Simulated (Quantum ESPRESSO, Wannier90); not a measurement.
## MoSe$_{2}$ monolayer: Wannier90 run

Cell from Materials Project (mp-1018807), symmetrised, no further relaxation. Method: PBEsol plane waves in Quantum ESPRESSO 7.5 (PseudoDojo norm-conserving files, 69 Ry, no spin polarisation, no spin-orbit coupling), Bloch states on a 12×12×1 mesh through Γ, Wannier90 4.0.1. Density: 12×12×1 mesh, cold smearing 0.01 Ry. The layer is cut from the bulk entry, unrelaxed, and repeats every 17.3 Å along c. Spin-orbit coupling, left out, would split the p-like bands by a few tenths of an eV.

```
begin unit_cell_cart
ang
    3.3260399420    0.0000000000    0.0000000000
   -1.6630199710    2.8804350838    0.0000000000
    0.0000000000    0.0000000000   17.3060629940
end unit_cell_cart
mp_grid = 12 12 1
```

Question: Which shells of neighbouring k-points and which b-vectors and weights does Wannier90 pick for this cell and mesh?

Answer: 
```
 *---------------------------------- K-MESH ----------------------------------*
 +----------------------------------------------------------------------------+
 |                    Distance to Nearest-Neighbour Shells                    |
 |                    ------------------------------------                    |
 |          Shell             Distance (Ang^-1)          Multiplicity         |
 |          -----             -----------------          ------------         |
 |             1                   0.181778                      6            |
 |             2                   0.314848                      6            |
 |             3                   0.363063                      2            |
 |             4                   0.363555                      6            |
 |             5                   0.406027                     12            |
 |             6                   0.480566                     12            |
 |             7                   0.480939                     12            |
 |             8                   0.513797                     12            |
       ... (lines left out)
 +----------------------------------------------------------------------------+
 | The b-vectors are chosen automatically                                     |
 | SVD found small singular value, Rejecting this shell and trying the next   |
 | The following shells are used:                       1,  3                 |
 +----------------------------------------------------------------------------+
 |                        Shell   # Nearest-Neighbours                        |
 |                        -----   --------------------                        |
 |                          1               6                                 |
 |                          2               2                                 |
 +----------------------------------------------------------------------------+
 | Completeness relation is fully satisfied [Eq. (B1), PRB 56, 12847 (1997)]  |
 +----------------------------------------------------------------------------+
 |                  b_k Vectors (Ang^-1) and Weights (Ang^2)                  |
 |                  ----------------------------------------                  |
 |            No.         b_k(x)      b_k(y)      b_k(z)        w_b           |
 |            ---        --------------------------------     --------        |
 |             1         0.000000    0.181778    0.000000    10.087828        |
 |             2         0.157424    0.090889    0.000000    10.087828        |
 |             3         0.000000   -0.181778    0.000000    10.087828        |
 |             4         0.157424   -0.090889    0.000000    10.087828        |
 |             5        -0.157424   -0.090889    0.000000    10.087828        |
 |             6        -0.157424    0.090889    0.000000    10.087828        |
 |             7         0.000000    0.000000    0.363063     3.793209        |
 |             8         0.000000    0.000000   -0.363063     3.793209        |
```
